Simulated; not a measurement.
LaNi2, a known structure type with other elements, at an estimated volume

```
La Ni
1.0
     0.00000    3.69732    3.69732
     3.69732    0.00000    3.69732
     3.69732    3.69732    0.00000
La Ni
2 4
Direct
  0.00000 0.00000 0.00000
  0.25000 0.25000 0.25000
  0.62500 0.62500 0.62500
  0.12500 0.62500 0.62500
  0.62500 0.62500 0.12500
  0.62500 0.12500 0.62500
```

Level: PBEsol, no spin polarisation; 420 eV; 8×8×8 Γ-centred mesh; fermi-dirac occupations (width 0.0685 eV); the program, fixed geometry.

Problem. What do density and ELF say about some of the short contacts?

Solution. Ni–Ni at 2.61 Å: least valence density 0.27 e/Å³ and ELF 0.30 there. La–Ni at 3.07 Å: least valence density 0.19 e/Å³ and ELF 0.18 there. La–La at 3.20 Å: least valence density 0.16 e/Å³ and ELF 0.07 there. These are pseudo-fields; inside the PAW spheres they differ from the all-electron ones.

Problem. What happens at the Fermi level?

Solution. It is a metal, with about 3.6 states/eV a cell as the mean within 0.25 eV of the Fermi level, mostly Ni d (49 %), La d (24 %) and La s (13 %).

Problem. Is the cell too large or too small?

Solution. The pressure is -6.7 GPa (compression positive), so with the atoms held at these fractions the cell would first shrink.

Problem. What is the formation energy?

Solution. -0.30 eV an atom against the elements' usual phases (free molecules for gases, crystals otherwise, with no correction for O₂ or N₂), so it is bound against them; other compounds may still compete. Relaxing would lower it.

Origin: a known structure type with other elements, at an estimated volume, so it need not be a known compound. Caveats: no spin polarisation, so a magnetic state may lie lower; f levels without a U or exact exchange are poorly placed.

The run behind this (6 atoms in its input) needed 39 s on one thread (processor not recorded). The program was a development build.
